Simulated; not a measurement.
An unreduced description of a crystal follows.

```
CELL_PARAMETERS angstrom
      8.84933    -5.10916    -1.50558
      2.94978    -5.10916     1.50558
      2.94978    -5.10916    -1.50558
ATOMIC_POSITIONS crystal
  O  0.53699 0.81520 0.88446
  O  0.20365 0.39853 0.30112
  O  0.20365 0.89853 0.80112
  O  0.87032 0.23186 0.46779
  O  0.53699 0.31520 0.38446
  O  0.87032 0.73186 0.96779
```

**Question.** What is the symmetry of this crystal? Give space group, standard cell and sites.

**Answer.** Hexagonal, point group 6/mmm, Pearson symbol hP3; the primitive cell holds 3 atoms. Sites, in one of the equivalent choices of origin:

Space group P6/mmm (No. 191); a = b = 5.900 Å, c = 1.506 Å, α = β = 90.00°, γ = 120.00°

| atom | site | symmetry | x | y | z |
|---|---|---|---|---|---|
| O | 1a | 6/mmm | 0.0000 | 0.0000 | 0.0000 |
| O | 2d | -6m2 | 0.3333 | 0.6667 | 0.5000 |

The structure was relaxed: PBE+D3(BJ), spin-polarised, without moments. This is a model phase: the elements were set into a structure type, and it need not exist. Worked out with spglib and pymatgen to 0.01 Å.
